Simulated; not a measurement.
Ni$_{2}$Ge (space group P6_3/mmc)

```
Ni2Ge
1.0
    3.97889     0.00000     0.00000
   -1.98944     3.44582     0.00000
    0.00000     0.00000     5.03576
Ni Ge
4 2
Cartesian
  1.98944   1.14861   1.25894
  0.00000   2.29721   3.77682
  0.00000   0.00000   0.00000
  0.00000   0.00000   2.51788
  1.98944   1.14861   3.77682
  0.00000   2.29721   1.25894
```

Grid over V/V₀ and (c/a)/(c/a)₀, subscript 0 meaning the relaxed cell; the conventional c axis lies along z; no internal relaxation.

All values below come from r2SCAN (plane waves to 500 eV, PAW, scalar-relativistic). k mesh 14×14×9 (Γ-centred), Fermi-Dirac smearing 0.05 eV. Compression counts positive. With partly filled bands, the response to shear is sensitive to the k mesh, so small differences along c/a are uncertain. Ni2Ge is run without spin polarisation. Ni2Ge was relaxed with its symmetry unable to fall. This structure of Ni2Ge comes from the Materials Project and wasn't matched to a measured cell, so whether it has been observed is unchecked.

At one point of the scan the stress tensor (GPa) is:

```
   15.1      0.0      0.0
    0.0     15.1      0.0
    0.0      0.0     -3.1
```

Which point is it?
(A) V/V₀ = 0.947, (c/a)/(c/a)₀ = 0.973
(B) V/V₀ = 0.973, (c/a)/(c/a)₀ = 1.080
(C) V/V₀ = 0.920, (c/a)/(c/a)₀ = 0.947
(D) V/V₀ = 1.000, (c/a)/(c/a)₀ = 1.080

B, V/V₀ = 0.973, (c/a)/(c/a)₀ = 1.080

(A scan under strain: stresses follow from slopes of the energy per volume, elastic moduli from its curvatures.)
